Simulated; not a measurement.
Generalised stacking fault of TaC (rock salt) on the {100} plane. The cell below holds the perfect crystal with the plane normal along z; tilting its third vector by the shift puts one fault into each cell, between planes 2.24 Å apart, at fixed cell height.

```xyz
6
Lattice="3.1649 0.0000 0.0000 0.0000 3.1649 0.0000 1.5825 1.5825 6.7138" Properties=species:S:1:pos:R:3 pbc="T T T"
C      1.3187     1.3187     5.5949
C      1.3187     1.3187     1.1190
C      2.9012     2.9012     3.3569
Ta     2.9012     2.9012     5.5949
Ta     2.9012     2.9012     1.1190
Ta     1.3187     1.3187     3.3569
```

In-plane vectors a = (3.165, 0.000) Å, b = (0.000, 3.165) Å, area 10.02 Å². The shift is s times the vector a (length 3.165 Å), so s = 1 restores the start. The shift is rigid: no atom relaxes. γ = [E(shift) − E(0)] / area.

Method: PBE (plane waves to 420 eV, PAW, scalar-relativistic). k mesh 13×13×13 (Γ-centred), Fermi-Dirac smearing 0.05 eV. Energies are extrapolated to zero smearing. With partly filled bands, the k mesh leaves noise in γ, roughly 0.02 J/m² as judged from a few cases. Faults lie only 6.7 Å apart, and holding the cell height and the atoms raises γ above its relaxed value. Spin-orbit coupling is left out, though Ta is heavy. TaC is run without spin polarisation. TaC was relaxed with its symmetry unable to fall. The PAW data are the program's earlier set. The zero of γ is zero shift. The last digit holds for this mesh only.

```tsv
s	γ (J/m²)
0.000	0.00
0.083	0.27
0.167	1.00
0.250	withheld
0.333	2.99
0.417	3.73
0.500	4.03
0.583	3.73
0.667	2.99
0.750	withheld
0.833	1.00
0.917	0.27
```

Question: Fit a Fourier form (three harmonics of 1 − cos and sin) to the given rows and predict γ at s = 0.750.

Answer: Least squares on the 10 given rows: γ = (2.002)·[1 − cos(2πs)], in J/m²; root-mean-square residual 0.010 J/m². At 0.750 the fit gives 2.00 J/m²; the calculation gives 1.99 J/m², so the interpolation is off by 0.01 (+0.5 %). 

(The slope of γ gives the shear force per area between the displaced halves; near zero shift its curvature is an elastic stiffness.)
